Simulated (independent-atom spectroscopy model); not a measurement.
# LiZr₂O₄: electron-excited X-ray lines

Material: LiZr₂O₄, density 4.911 g/cm³ (from a DFT-relaxed cell). Calculated thin-foil intensities (RBEB ionisation, xraylib yields and rates) for an ideal detector. Only a fixed set of main lines is modelled (Kα, Kβ; from Sc Lℓ, Lη, Lα, Lβ1-4,6,15, Lγ1-3; from Gd Mα and Mβ, which are rough), and Siegbahn partners within 80 eV are merged at their weighted mean. Lines under 0.5 % are left out.

Conditions: 200 keV beam, spectrum up to 10 keV.

```
energy (keV)  assignment  relative intensity
       0.525     O Kα1,2                97.1
       1.792       Zr Lℓ                 3.9
       1.876       Zr Lη                 1.4
       2.042    Zr Lα1,2               100.0
       2.124      Zr Lβ1                41.3
       2.171      Zr Lβ6                0.63
       2.196    Zr Lβ3,4                 6.6
       2.219   Zr Lβ2,15                 1.2
       2.304      Zr Lγ1                0.51
       2.503    Zr Lγ2,3                0.96
```

Question: How do the shares of the listed intensity compare with the atomic fractions?

Answer: Zr: 61.7 % of the intensity, 28.6 % of the atoms; O: 38.3 % of the intensity, 57.1 % of the atoms. Ionisation cross sections and fluorescence yields differ from line to line. No peak is listed for Li (not excited, outside the range or under the cut).
